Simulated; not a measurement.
Zr2CO2:
```
CELL_PARAMETERS angstrom
      3.30701     0.00000     0.00000
     -1.65350     2.86395     0.00000
      0.00000     0.00000    36.00000
ATOMIC_POSITIONS crystal
  O  0.33333 0.66667 0.43564
  Zr 0.66667 0.33333 0.46116
  C  0.00000 0.00000 0.50000
  Zr 0.33333 0.66667 0.53884
  O  0.66667 0.33333 0.56436
```
Free-standing layer in the xy plane with vacuum along z and no interaction between images.

Relaxed with PBE. Special points in fractions of this cell's reciprocal vectors: Γ (0.000, 0.000, 0.000); M (0.500, 0.000, 0.000); K (0.333, 0.333, 0.000).

Question: List the band energies nearest the valence-band maximum at these points for the unnamed program at the PBE level (PAW).

Answer: In eV from the valence-band maximum; about four levels below and three above (degenerate sets whole), none deeper than 8.9 eV; points with the same levels are listed once.

```json
[
 {"k": "Γ", "below": "-4.14 -1.18 0.00 0.00", "above": "1.83 1.83 2.26"},
 {"k": "M", "below": "-3.45 -2.80 -1.33 -1.02", "above": "0.97 3.16 3.91"},
 {"k": "K", "below": "-3.64 -3.64 -2.27 -2.23 -2.23", "above": "2.13 3.04 3.04"}
]
```

Space group P-3m1 (M2XT2 MXene (fcc sites)-type). The layer was typed in or built on a layer type; whether it exists free-standing was not checked. The cell was relaxed with PBE under the symmetry of its start; whether a distortion lowers the energy is not shown. The run is not spin-polarised. Spin–orbit coupling is left out wherever it is not named.

Potentials: the later of the program's two PAW sets.
